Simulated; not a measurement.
**Si₂Ge and its competing phases**

These are results of DFT PBE, scalar-relativistic, plane waves, PAW, not measurements. All cells share a 420 eV cutoff and Γ-centred k meshes spaced at most about 0.3 Å⁻¹ (about 0.25 or finer for metals, 2π included). No spin polarisation.

Energies over the elements count from the elements' standard structures at the same level, with no fitted energy shifts.

Temperature and zero-point effects are left out.

The competitors are the elements and 3 reference phases of this chemical system (from databases or known types: Si7Ge, SiGe, SiGe2), relaxed at the same level; other known phases may be missing.

The candidate was reached from: Si and Ge ordered on hcp sites.

```cif
data_structure
_symmetry_space_group_name_H-M 'P 1'
_symmetry_Int_Tables_number 1
_cell_length_a 4.8462
_cell_length_b 4.8462
_cell_length_c 4.8152
_cell_angle_alpha 90.000
_cell_angle_beta 90.000
_cell_angle_gamma 120.000
_cell_volume 97.94
loop_
_atom_site_label
_atom_site_type_symbol
_atom_site_fract_x
_atom_site_fract_y
_atom_site_fract_z
_atom_site_occupancy
Si1 Si 0.31973 0.00000 0.50000 1
Si2 Si 0.00000 0.31973 0.50000 1
Si3 Si 0.68027 0.68027 0.50000 1
Si4 Si 0.00000 0.00000 0.00000 1
Ge1 Ge 0.66667 0.33333 0.00000 1
Ge2 Ge 0.33333 0.66667 0.00000 1
```

Question: Into what would it decompose?

Answer: Its formation energy is 0.525 eV/atom. The lowest competing mixture at this composition is this:

| phase | space group | source | share of atoms | ΔE_f (eV/atom) |
| --- | --- | --- | --- | --- |
| Si | - | element | 0.6667 | -0.0007 |
| Ge | - | element | 0.3333 | -0.0032 |

The lowest database cells of Si (-0.0007) and Ge (-0.0032) lie slightly below the reference, hence the non-zero entries.

The mixture lies at -0.002 eV/atom, and the candidate lies 0.53 eV/atom above it. The candidate matches no cell in the subsets of the Crystallography Open Database and the Materials Project at hand. The margin is far too high for a likely synthesis.
